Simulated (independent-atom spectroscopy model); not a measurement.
## Electron backscattering and penetration of MgMnCo₅O₁₂

Material: MgMnCo₅O₁₂, density 4.545 g/cm³ (from a DFT-relaxed cell). Monte Carlo simulation with 6000 electron tracks, free-atom Dirac elastic cross sections and the Joy-Luo stopping power; no straggling, secondaries or channelling.

Input settings:

```yaml
task: "sem"
elements: ["Mg", "Mn", "Co", "O"]
counts: [1, 1, 5, 12]
density: 4.545   # g/cm^3
beam_energy: [2, 5, 30]   # keV
tilt: 45   # deg
```

Beam tilt 45° from the normal.

| beam (keV) | backscatter coefficient | mean exit energy / beam energy | depth holding 99 % of tracks (nm) | median deposition depth (nm) | radius holding 90 % of exits (nm) |
| --- | --- | --- | --- | --- | --- |
| 2 | 0.30 | 0.67 | 42 | 12 | 26 |
| 5 | 0.32 | 0.68 | 180 | 53 | 120 |
| 30 | 0.32 | 0.70 | 3600 | 1100 | 2400 |

Run: 0.83 s of CPU time on 1 thread of Intel(R) Xeon(R) Processor @ 2.60GHz (shared host), peak memory 0.87 GiB.
